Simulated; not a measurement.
Input file for the program:

Input:
```yaml
crystal:
  lattice:
    - [3.6856355013, 0.0, 0.0]
    - [-1.8428177506, 3.1918539732, 0.0]
    - [0.0, 0.0, 7.7757517644]
  atoms:
    - { symbol: N, position: [0.3333333333, 0.6666666667, 0.3203140378] }
    - { symbol: N, position: [0.6666666667, 0.3333333333, 0.6796859622] }
    - { symbol: N, position: [0.6666666667, 0.3333333333, 0.8203140378] }
    - { symbol: N, position: [0.3333333333, 0.6666666667, 0.1796859622] }
kpoints:
  mp_grid: { grid: [9, 9, 4] }
  band_path:
    path:
      - [[0.0, 0.0, 0.0], [0.5, 0.0, 0.0], [0.3333333333, 0.3333333333, 0.0], [0.0, 0.0, 0.0], [0.0, 0.0, 0.5], [0.5, 0.0, 0.5], [0.3333333333, 0.3333333333, 0.5], [0.0, 0.0, 0.5]]  # Γ-M-K-Γ-A-L-H-A
      - [[0.5, 0.0, 0.5], [0.5, 0.0, 0.0]]  # L-M
      - [[0.3333333333, 0.3333333333, 0.5], [0.3333333333, 0.3333333333, 0.0]]  # H-K
      - [VBM, CBM]
    npoints: 12
hamiltonian:
  xc: r2scan
  dispersion: d4
  pseudopotentials: { kind: paw }
scf:
  n_extra_bands: 8
  convergence: { dr2_threshold: 0.0000000001 }
  occupations: { method: fixed }
checkpoint: { write: static.run }
output:
  forces: true
  stress: true
  eigenvalues: true
  cutoff_correction: 700 eV
  dos:
    e_range: [-15.0, 12.0]
    de: 0.05
    nscf_kmesh: { grid: [13, 13, 6] }
    projected: { site_lists: { cell: [N] } }
```

Output (shortened):

```
Pseudopotential: N, paw, valence charge 5
Functional definition: r2SCAN
Crystal: 4 atoms, lattice volume = 91.474 Å³
Basis set: ecut = 500 eV, 2345 PW (Γ), exchange–correlation on 108×108×240 points (64 copies of the dense FFT grid, shifted against one another)
Bands: 18, of which v1, the nominal top of the filled ones, is band 10 counted from 1 (9 counted from 0)
Symmetry: 24 space group operations
Space group: P63/mmc (ITA 194), of the structure as read, at distance tolerance 4.5e-5 Å
k-points: 36 of 324
SCF iter   1: F=—  HF=-1539.333436 eV  |F-HF|=—  |Δ(HF+E_count)|=         —  Δρ=8.45e-3  dr2=3.56e-2  dr2_τ=8.90e-1  ethr=1.77e-3  ⟨swp⟩=3.9  Hψ=2794  notcnv=0  defer=146
preconditioner: auto → none
SCF iter   2: F=—  HF=-1539.367507 eV  |F-HF|=—  |Δ(HF+E_count)|=   3.41e-2  Δρ=3.54e-3  dr2=3.48e-3  dr2_τ=1.03e-3  ethr=1.78e-4  ⟨swp⟩=2.0  Hψ=1309  notcnv=0  defer=203
SCF iter   3: F=—  HF=-1539.369139 eV  |F-HF|=—  |Δ(HF+E_count)|=   1.63e-3  Δρ=8.49e-4  dr2=1.92e-4  dr2_τ=4.07e-5  ethr=1.74e-5  ⟨swp⟩=2.0  Hψ=883  notcnv=0  defer=212
SCF iter   4: F=—  HF=-1539.369187 eV  |F-HF|=—  |Δ(HF+E_count)|=   4.83e-5  Δρ=1.09e-4  dr2=3.90e-6  dr2_τ=1.31e-6  ethr=9.61e-7  ⟨swp⟩=2.1  Hψ=887  notcnv=0  defer=212
SCF iter   5: F=—  HF=-1539.369192 eV  |F-HF|=—  |Δ(HF+E_count)|=   4.73e-6  Δρ=1.88e-5  dr2=8.42e-8  dr2_τ=1.35e-8  ethr=1.95e-8  ⟨swp⟩=2.0  Hψ=807  notcnv=0  defer=141
SCF iter   6: F=—  HF=-1539.369192 eV  |F-HF|=—  |Δ(HF+E_count)|=   2.05e-7  Δρ=2.11e-6  dr2=1.38e-9  dr2_τ=3.36e-10  ethr=4.21e-10  ⟨swp⟩=2.0  Hψ=888  notcnv=0  defer=129
SCF iter   7: F=-1539.369192 eV  HF=-1539.369192 eV  |F-HF|=3.84e-11  |Δ(HF+E_count)|=  5.54e-10  Δρ=2.23e-7  dr2=1.63e-11  dr2_τ=3.04e-12  ethr=1.00e-12  ⟨swp⟩=11.2  Hψ=3683  notcnv=0
SCF 1 converged in 7 iterations: F = -1539.369192 eV  dr2 = 1.63e-11
NSCF: frozen V_eff on 28 k-points
NSCF: frozen V_eff on 28 k-points
NSCF: frozen V_eff on 28 k-points
NSCF: frozen V_eff on 28 k-points
NSCF: frozen V_eff on 5 k-points
NSCF: frozen V_eff on 12 k-points
NSCF: frozen V_eff on 19 k-points
NSCF: frozen V_eff on 27 k-points
NSCF: frozen V_eff on 10 k-points
NSCF: frozen V_eff on 12 k-points
NSCF: frozen V_eff on 10 k-points
NSCF: frozen V_eff on 4 k-points
NSCF: frozen V_eff on 124 k-points
NSCF: frozen V_eff on 84 k-points
SCF converged after 7 iterations
Free energy (F): -1539.369192 eV
Harris-Foulkes:  -1539.369192 eV  (|F-HF|=3.84e-11)
Internal energy: -1539.369192 eV  (E = F + TS)
E sigma→0 (E₀):  -1539.369192 eV
Estimated correction to a cutoff of 700 eV: -0.014326 eV
Fermi energy:    -6.131643 eV
--- Per-component energies (eV) ---
  E_band       = -228.946852
  E_kinetic    = 502.828666
  E_local      = -1508.338586  (includes V_loc(G=0)·N_el)
  E_nonlocal   = 190.445991
  E_hartree    = 484.560502
  E_xc         = -227.399455
  E_vxc        = -326.990704  (∫ρ·V_xc dr)
  E_paw        = -515.927790  (= ΣΔE_a)
  E_vpaw       = -78.961602  (= ΣTr[D̂ρ^β])
  E_aug_tail   = 0.000066  (compensation charges beyond the density's cutoff)
  E_vtau       = 22.948291  (kinetic-family band-sum trace: ∫τ·v_τ [+ j·A + Jᵃ·Aᵃ] dr)
  E_ewald      = -465.325261
  E_disp       = -0.095068  (pairwise vdW)
  E_core_change = -0.118258  (= ΣΔE_core)
  E_smearing   =  0.000000  (= −TS)
  E_closure    =  0.000000  (closes the sum)
  Σ components = -1539.369192   (vs F -1539.369192, Δ=0.00e0)
  [band-id]    e_kinetic+e_local+e_nonlocal+2·e_hartree+e_vxc+e_vpaw+e_augmentation_tail+e_vtau = -228.946873   (vs E_band -228.946852, Δ=-2.12e-5)
--- Forces (eV/Å), atoms counted from 1 ---
  atom   1  N      0.00000000     0.00000000     0.00037460
  atom   2  N      0.00000000     0.00000000    -0.00037460
  atom   3  N      0.00000000     0.00000000     0.00037460
  atom   4  N      0.00000000     0.00000000    -0.00037460
  max |Σ_I F_I| component: 2.17e-19 eV/Å
--- Stress (GPa, compression-positive) ---
       -0.000923       0.000000       0.000000
        0.000000      -0.000923       0.000000
        0.000000       0.000000       0.007004
  P = ⅓ Tr σ = 0.0017 GPa (0.017 kbar)
--- Band table (eV; the first three rows and the last of 36) ---
  k-point 0: bands = ["-25.4613", "-25.4453", "-10.3843", "-9.7613", "-7.4526", "-7.4526", "-7.4113", "-7.4113", "-7.1187", "-6.1710", "3.0369", "3.0369", "3.2771", "3.2771", "5.6463", "6.1641", "7.2949", "11.1831"]
  k-point 1: bands = ["-25.4590", "-25.4477", "-10.3096", "-9.8751", "-7.4466", "-7.4466", "-7.4175", "-7.4175", "-6.9594", "-6.2955", "3.0711", "3.0711", "3.2409", "3.2409", "5.6664", "5.9671", "7.8129", "10.2529"]
  k-point 2: bands = ["-25.4533", "-25.4533", "-10.1108", "-10.1108", "-7.4321", "-7.4321", "-7.4321", "-7.4321", "-6.6113", "-6.6113", "3.1550", "3.1550", "3.1550", "3.1550", "5.7563", "5.7563", "8.9145", "8.9145"]
  k-point 35: bands = ["-25.3933", "-25.3933", "-9.8718", "-9.8718", "-7.8913", "-7.8913", "-7.8795", "-7.8795", "-6.3049", "-6.3049", "2.3733", "2.3733", "2.4508", "2.4508", "8.6491", "8.6491", "8.7410", "8.7410"]
```

Cost: very roughly 30 core-seconds on shared cores.

Space group P6_3/mmc. The first step of the workflow began from a Materials Project structure, measured or hypothetical; the Crystallography Open Database copy checked does not list it. It is not the usual solid phase (space group No. 205). Symmetry was held in the r²SCAN+D4 relaxation; whether a distortion lowers the energy is not shown. The substance is a gas or liquid at ambient conditions.

Potentials: the later of the program's two PAW sets.

The program is a plane-wave DFT code.
